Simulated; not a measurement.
Input:

BaTiO3:
```yaml
crystal:
  lattice:
    - [2.84031, 1.63986, 2.33133]
    - [-2.84031, 1.63986, 2.33133]
    - [0.00000, -3.27971, 2.33133]
  atoms:
    - { symbol: Ba, position: [0.00124, 0.00124, 0.00124] }
    - { symbol: Ti, position: [0.51468, 0.51468, 0.51468] }
    - { symbol: O, position: [0.48825, 0.97868, 0.48825] }
    - { symbol: O, position: [0.48825, 0.48825, 0.97868] }
    - { symbol: O, position: [0.97868, 0.48825, 0.48825] }
```

This is the r²SCAN-relaxed structure.

Task: All from r²SCAN (plane waves, PAW), unless another level is named. Give the static dielectric constant ε0 (ions relaxed, cell fixed).

Result: 46.8 (xx = yy), 24.0 (zz).

Task: Give the Born charges (a third of the trace).

Result: Ba +2.77, Ti +5.96, O -2.91 e.

Task: What about the largest static χ(2) component (electronic, ions clamped), in magnitude?

Result: 42 pm/V.

Task: Next, the electronic dielectric constant ε∞ (DFPT)?

Result: 5.42 (xx = yy), 4.92 (zz).

Space group R3m. This is a known low-temperature phase of the composition, computed here at zero pressure and temperature. The r²SCAN relaxation kept the symmetry of its start; of distortions, only those at the zone centre were tested. No spin polarisation was allowed. Scalar-relativistic: spin–orbit coupling is off unless named, which matters more the heavier the elements.

Potentials: the earlier of the program's two PAW sets. The files were generated under PBE; for other functionals the program regenerates the frozen cores, and for LDA and PBEsol the local potential too.
